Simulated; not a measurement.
Calculated field gradients at the nuclei for InSe under strain

The cell is an entry of the Crystallography Open Database (COD), relaxed with PBE at fixed cell and then changed (z compressed by 3 %, ions relaxed).

```cif
data_structure
_symmetry_space_group_name_H-M 'P 1'
_symmetry_Int_Tables_number 1
_cell_length_a 4.0500
_cell_length_b 4.0500
_cell_length_c 16.4221
_cell_angle_alpha 90.000
_cell_angle_beta 90.000
_cell_angle_gamma 120.000
_cell_volume 233.28
loop_
_atom_site_label
_atom_site_type_symbol
_atom_site_fract_x
_atom_site_fract_y
_atom_site_fract_z
_atom_site_occupancy
In1 In 0.33333 0.66667 0.16529 1
In2 In 0.66667 0.33333 0.66529 1
In3 In 0.33333 0.66667 0.33471 1
In4 In 0.66667 0.33333 0.83471 1
Se5 Se 0.33333 0.66667 0.58815 1
Se6 Se 0.66667 0.33333 0.08815 1
Se7 Se 0.33333 0.66667 0.91185 1
Se8 Se 0.66667 0.33333 0.41185 1
```

Sites (sets of like atoms) are named by element and the number of their first atom in this list.

Method: Kohn–Sham DFT, PBE, plane waves and PAW, scalar-relativistic, 420 eV cutoff, Γ-centred 13×13×3 k-points, Fermi–Dirac smearing 0.05 eV.

Conventions: |V_zz| ≥ |V_yy| ≥ |V_xx|, η = (V_xx − V_yy)/V_zz, C_Q = eQV_zz/h.

In-113: I = 9/2, Q = 761.0 mb. Nuclear quadrupole moments: year-2017 set (Pyykkö).

Task: What field gradients does the calculation give at each kind of site?

Result: 

```csv
site,atoms (order as listed),first shell,V_zz (10²¹ V/m²),η,C_Q (MHz)
In,"1, 2, 3, 4",3 Se at 2.66 Å; also 1 In at 2.78 Å,-10.97,0.00,-202
Se,"5, 6, 7, 8",3 In at 2.66 Å,-7.26,0.00,–
```

An axis of threefold or higher order runs through In and Se, so V_zz lies along it and η is zero.

Se has no stable isotope with a ground-state quadrupole moment in the table, so no C_Q is given.

Without spin–orbit coupling (the program notes it for In) the gradients can shift by some per cent, and by up to a factor of two, as the program warns. With a gap of 0.21 eV under a smearing of 0.05 eV the band edges are partly filled, so small gradients can hang on the smearing and the k-mesh.

Run time: the run behind this (8 atoms in its input) took 83 s of wall time on one thread of Intel Xeon 6975P-C (Granite Rapids), with a peak memory of 0.91 GiB. Launch command: `dft run input.yaml --threads 1 --pin off --max-ram 3072MiB --backend cpu --events-out ev --progress --plain --runs-dir out`. The host was shared, so the time is rough. The program was a development build.
